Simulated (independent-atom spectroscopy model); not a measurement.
## Ge₃Sb₂Te₆: electron backscattering and penetration

Material: Ge₃Sb₂Te₆, density 5.991 g/cm³ (from a DFT-relaxed cell). Simulated by single-scattering Monte Carlo in a thick homogeneous target (6000 tracks per energy, so values carry statistical noise): Dirac partial-wave elastic cross sections of free atoms and continuous slowing down by the Joy-Luo formula, without straggling or secondary electrons. Tracks are followed down to 3 % of the beam energy or 100 eV, whichever is larger.

Beam tilt 30° from the normal.

```tsv
beam (keV)	backscatter coefficient	mean exit energy / beam energy	depth holding 99 % of tracks (nm)	median deposition depth (nm)	radius holding 90 % of exits (nm)
3	0.41	0.73	89	25	45
5	0.42	0.73	190	52	99
15	0.44	0.75	1000	290	550
```

Run: 0.78 s of CPU time on 1 thread of Intel(R) Xeon(R) Processor @ 2.60GHz (shared host), peak memory 0.87 GiB.
